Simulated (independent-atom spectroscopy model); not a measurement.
## X-ray reflectivity of Ir / SiC

Calculated: specular X-ray reflectivity by Parratt recursion with Névot-Croce roughness and Henke factors; no beam divergence or background; θ is the grazing angle of incidence, not 2θ. Photon energy 10000 eV; layers from the top.

| layer | density (g/cm³) | thickness (nm) | roughness of its top (nm) |
| --- | --- | --- | --- |
| Ir | 22.26 | 9.04 | 0.18 |
| SiC | 3.21 | substrate | 0.3 |

| θ (°) | log₁₀ R |
| --- | --- |
| 0.1 | -0.01 |
| 0.15 | -0.02 |
| 0.2 | -0.03 |
| 0.25 | -0.04 |
| 0.3 | -0.05 |
| 0.35 | -0.08 |
| 0.4 | -0.11 |
| 0.45 | -0.19 |
| 0.5 | -0.37 |
| 0.55 | -0.83 |
| 0.6 | -1.87 |
| 0.65 | -1.71 |
| 0.7 | -1.38 |
| 0.75 | -1.39 |
| 0.8 | -1.61 |
| 0.85 | -2.07 |
| 0.9 | -2.96 |
| 0.95 | -2.79 |
| 1 | -2.30 |
| 1.05 | -2.16 |
| 1.1 | -2.20 |
| 1.15 | -2.41 |
| 1.2 | -2.82 |
| 1.25 | -3.58 |
| 1.3 | -3.51 |
| 1.35 | -2.99 |
| 1.4 | -2.79 |
| 1.45 | -2.77 |
| 1.5 | -2.90 |
| 1.55 | -3.20 |
| 1.6 | -3.74 |
| 1.65 | -4.21 |
| 1.7 | -3.69 |
| 1.75 | -3.37 |
| 1.8 | -3.27 |
| 1.85 | -3.31 |
| 1.9 | -3.50 |
| 1.95 | -3.86 |
| 2 | -4.40 |
| 2.05 | -4.38 |
| 2.1 | -3.97 |
| 2.15 | -3.76 |
| 2.2 | -3.72 |
| 2.25 | -3.80 |
| 2.3 | -4.02 |
| 2.35 | -4.40 |
| 2.4 | -4.79 |
| 2.45 | -4.59 |
| 2.5 | -4.29 |
| 2.55 | -4.14 |
| 2.6 | -4.14 |
| 2.65 | -4.25 |
| 2.7 | -4.49 |
| 2.75 | -4.84 |
| 2.8 | -5.04 |
| 2.85 | -4.83 |
| 2.9 | -4.61 |
| 2.95 | -4.52 |
| 3 | -4.54 |
| 3.05 | -4.67 |

The reflectivity stays below one half from 0.5° on. Away from its ends the grid shows 7 minima deeper than 0.02 in log₁₀ R, and log₁₀ R is -4.7 at 3.05°.
